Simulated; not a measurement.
**Question.** BPO4 in space group I-4 (No. 82; B on 2d, P on 2a, O on 8g) is relaxed with PBE in a plane-wave PAW code. What lattice parameters of the conventional cell result?

**Answer.** a = 4.436 Å, c = 6.708 Å.

**Question.** Give the free coordinates with the occupied sites.

**Answer.** In one choice of origin and axes:

```tsv
atom	site	symmetry	x	y	z
B	2d	-4..	0.5000	0.0000	0.2500
P	2a	-4..	0.0000	0.0000	0.0000
O	8g	1	0.2589	0.1326	0.1269
```

**Question.** Is it a metal or does it have a gap at this level?

**Answer.** A gap of 7.26 eV, indirect.

The workflow started from a Materials Project entry (that database holds measured and hypothetical structures alike); the Crystallography Open Database files this formula in space group No. 82, but the cells were not matched. Its standing as an ambient phase is unchecked. The cell was relaxed with PBE under the symmetry of its start; its stability against distortions is not shown here.

Potentials: the later of the program's two PAW sets.
